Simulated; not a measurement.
Here is the system:

C:
```
CELL_PARAMETERS angstrom
      1.25154     0.72258     6.21250
     -1.25154     0.72258     6.21250
      0.00000    -1.44515     6.21250
ATOMIC_POSITIONS crystal
  C  0.73567 0.73567 0.73567
  C  0.81935 0.81935 0.81935
  C  0.18065 0.18065 0.18065
  C  0.26433 0.26433 0.26433
  C  0.95879 0.95879 0.95879
  C  0.04121 0.04121 0.04121
```

This is the PBEsol-relaxed structure. Cartesian axes are those of the cell as given.

All from the unnamed program at the PBEsol level (PAW), unless another level is named. Give the highest zone-centre frequency.

39.21 THz.

Predict the Young's modulus.

1140 GPa.

What about the elastic constants (relaxed ions, GPa)?

C11 = 1200, C12 = 107, C13 = 34.3, C14 = 17.5, C33 = 1290, C44 = 474.

Space group R-3m. The start of the workflow was typed in or built on a structure type; the Crystallography Open Database files this formula in space group No. 166, but the cells were not matched. It is not the phase usual at ambient conditions (space group No. 194, 227). The cell was relaxed with PBEsol under the symmetry of its start; whether a distortion lowers the energy is not shown.

Potentials: the earlier of the program's two PAW sets. The files were generated under PBE; for other functionals the program regenerates the frozen cores, and for LDA and PBEsol the local potential too.
